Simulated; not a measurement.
AlV$_{2}$C (MAX-211 type, space group P6_3/mmc)

```xyz
8
Lattice="2.9054 0.0000 0.0000 -1.4527 2.5162 0.0000 0.0000 0.0000 13.1341" Properties=species:S:1:pos:R:3 pbc="T T T"
Al     0.0000     1.6775     9.8506
Al     1.4527     0.8387     3.2835
V      0.0000     1.6775     1.1191
V      1.4527     0.8387     7.6862
V      1.4527     0.8387    12.0149
V      0.0000     1.6775     5.4479
C      0.0000     0.0000     0.0000
C      0.0000     0.0000     6.5670
```

This relaxed cell (volume V₀) is scaled evenly in all directions, its shape held. The atoms relax within the cell's symmetry.

The numbers are results of PBE (plane waves to 420 eV, PAW, scalar-relativistic), not measurements. k mesh 18×18×4 (Γ-centred), Fermi-Dirac smearing 0.05 eV. Energies are smeared free energies. Stress and pressure are positive under compression. With the shape held, the modulus is that of even scaling; a crystal free to change shape is softer. AlV2C is run without spin polarisation. AlV2C was placed on the MAX-211 prototype; in this space group it isn't among the measured cells at hand, so whether it has been observed is unchecked. AlV2C was relaxed with its symmetry unable to fall. The PAW data are the program's earlier set. The zero of ΔE is the relaxed starting cell. The last digit holds for this mesh only.

| V (Å³/atom) | ΔE (meV/atom) |
|---|---|
| 10.082 | 226.1 |
| 10.466 | 135.5 |
| 10.850 | 71.5 |
| 11.234 | 29.8 |
| 11.618 | 7.0 |
| 12.002 | 0.0 |
| 12.386 | 6.2 |
| 12.770 | withheld |
| 13.155 | 49.8 |
| 13.539 | 83.7 |
| 13.923 | 123.9 |

### Question
Fit a third-order Birch-Murnaghan form (E₀, V₀, B₀, B₀′ free) to the given rows and predict ΔE at V = 12.770.

### Answer
Least squares on the 10 given rows: ΔE = E₀ + (9V₀B₀/16)·y²·[2 + (B₀′ − 4)y], y = (V₀/V)^(2/3) − 1, with V₀ = 12.005 Å³/atom, B₀ = 170.4 GPa (160.2 GPa = 1 eV/Å³; the term in eV is multiplied by 1000), B₀′ = 4.54, E₀ = 0.11 meV/atom; root-mean-square residual 0.15 meV/atom. At 12.770 the fit gives 23.2 meV/atom; the calculation gives 23.4 meV/atom, so the interpolation is off by -0.2 (-0.9 %). For the pressure the fit gives -9.2 GPa against the computed -9.2 GPa.

(A scan under strain: stresses follow from slopes of the energy per volume, elastic moduli from its curvatures.)
